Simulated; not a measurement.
An input:

Input:
```yaml
crystal:
  lattice:
    - [6.8550641093, 0.0, 0.0]
    - [0.0, 6.8550641093, 0.0]
    - [0.0, 0.0, 3.4961441071]
  atoms:
    - { symbol: Ta, position: [0.6755193638, 0.8244806362, 0.5] }
    - { symbol: Ta, position: [0.3244806362, 0.1755193638, 0.5] }
    - { symbol: Ta, position: [0.1755193638, 0.6755193638, 0.5] }
    - { symbol: Ta, position: [0.8244806362, 0.3244806362, 0.5] }
    - { symbol: Ta, position: [0.5, 0.5, 0.0] }
    - { symbol: Ta, position: [0.0, 0.0, 0.0] }
    - { symbol: Ga, position: [0.6256188819, 0.1256188819, 0.0] }
    - { symbol: Ga, position: [0.3743811181, 0.8743811181, 0.0] }
    - { symbol: Ga, position: [0.8743811181, 0.6256188819, 0.0] }
    - { symbol: Ga, position: [0.1256188819, 0.3743811181, 0.0] }
kpoints:
  mp_grid: { grid: [6, 6, 12] }
hamiltonian:
  xc: r2scan
  pseudopotentials: { paw: { folder: ./paw }, kind: paw }
scf:
  occupations: { method: gaussian, width: 0.1 }
relax:
  f_tol: 0.01
  max_steps: 60
  cell: { stress_tol: 0.015 }
output: { eigenvalues: true }
```

Problem. How many symmetry operations and irreducible k-points will the run report?

Solution. 16 operations, 70 of 432 k-points.

Problem. With a cutoff of 500 eV, how many plane waves at Γ?

Solution. 4149.

It took very roughly 7 core-minutes on shared server cores.

Space group P4/mbm. The first step of the workflow began from a Materials Project structure, measured or hypothetical; the Crystallography Open Database copy checked does not list it. Whether it is the stable phase at ambient conditions was not checked. Symmetry was held in the r²SCAN relaxation; whether a distortion lowers the energy is not shown. The run is not spin-polarised. Spin–orbit coupling is left out wherever it is not named.

Potentials: the earlier of the program's two PAW sets. The files were generated under PBE; for other functionals the program regenerates the frozen cores, and for LDA and PBEsol the local potential too.

The program is a plane-wave DFT code.
